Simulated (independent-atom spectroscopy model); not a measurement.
X-ray reflectivity of Pd / Si

Simulated: specular X-ray reflectivity by Parratt recursion with Névot-Croce roughness and Henke factors; no beam divergence or background; θ is the grazing angle of incidence, not 2θ. Photon energy 8047.8 eV; layers from the top.

```csv
layer,density (g/cm³),thickness (nm),roughness of its top (nm)
Pd,11.55,42.8,0.92
Si,2.33,substrate,0.6
```

(θ (°), log₁₀ R): (0.070, -0.01), (0.090, -0.02), (0.110, -0.02), (0.130, -0.02), (0.150, -0.03), (0.170, -0.03), (0.190, -0.04), (0.210, -0.04), (0.230, -0.05), (0.250, -0.05), (0.270, -0.06), (0.290, -0.07), (0.310, -0.07), (0.330, -0.08), (0.350, -0.10), (0.370, -0.11), (0.390, -0.13), (0.410, -0.16), (0.430, -0.20), (0.450, -0.30), (0.470, -0.50), (0.490, -0.72), (0.510, -0.92), (0.530, -0.98), (0.550, -1.33), (0.570, -1.28), (0.590, -1.31), (0.610, -1.72), (0.630, -1.72), (0.650, -1.54), (0.670, -1.78), (0.690, -2.29), (0.710, -1.97), (0.730, -1.84), (0.750, -2.13), (0.770, -2.74), (0.790, -2.31), (0.810, -2.11), (0.830, -2.33), (0.850, -3.05), (0.870, -2.79), (0.890, -2.40), (0.910, -2.47), (0.930, -3.01), (0.950, -3.54), (0.970, -2.79), (0.990, -2.65), (1.010, -2.92), (1.030, -3.92), (1.050, -3.44)

The reflectivity stays below one half from 0.45° on. Away from its ends the grid shows 7 minima deeper than 0.02 in log₁₀ R, and log₁₀ R is -3.4 at 1.05°.
